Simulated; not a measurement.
hypothetical SiO₂ (CdI2 type)

```yaml
crystal:
  lattice:
    - [2.69841, 0.00000, 0.00000]
    - [-1.34920, 2.33689, 0.00000]
    - [0.00000, 0.00000, 5.56726]
  atoms:
    - { symbol: Si, position: [0.00000, 0.00000, 0.00000] }
    - { symbol: O, position: [0.66667, 0.33333, 0.16449] }
    - { symbol: O, position: [0.33333, 0.66667, 0.83551] }
```

Calculation: PBE (plane waves to 420 eV, PAW, scalar-relativistic). Harmonic phonons by density-functional perturbation theory on a 12×12×6 k mesh, in cm⁻¹; i marks imaginary ones, q is in fractions of the reciprocal vectors of the cell shown, and the three acoustic modes at Γ are left out. The non-analytic (LO-TO) term is not included, so polar modes at Γ have their transverse values. SiO2 was placed on the CdI2 prototype; in this space group it isn't among the measured cells at hand, so it is a hypothetical phase, unless it forms under other conditions; the measured ambient-pressure cells at hand (No. 180 is β-quartz, stable only when hot) have space group No. 92 or 136 or 152 or 180. SiO2 was relaxed with its symmetry unable to fall. The structure is layered and no dispersion correction was used, so the gap between layers is probably too wide and the modes that move whole layers against each other too soft.

**Question.** Predict the phonon wavenumbers at Γ, M = (0.5, 0.0, 0.0), A = (0.0, 0.0, 0.5), L = (0.5, 0.0, 0.5).

**Answer.** 
```json
[
 {"q": "Γ", "wavenumbers (cm⁻¹)": "531 (×2), 544 (×2), 679, 863"},
 {"q": "M = (0.5, 0.0, 0.0)", "wavenumbers (cm⁻¹)": "291, 390, 429, 489, 513, 631, 711, 735, 826"},
 {"q": "A = (0.0, 0.0, 0.5)", "wavenumbers (cm⁻¹)": "5 (×2), 19, 531 (×2), 544 (×2), 678, 932"},
 {"q": "L = (0.5, 0.0, 0.5)", "wavenumbers (cm⁻¹)": "294, 390, 430, 488, 513, 631, 711, 735, 822"}
]
```
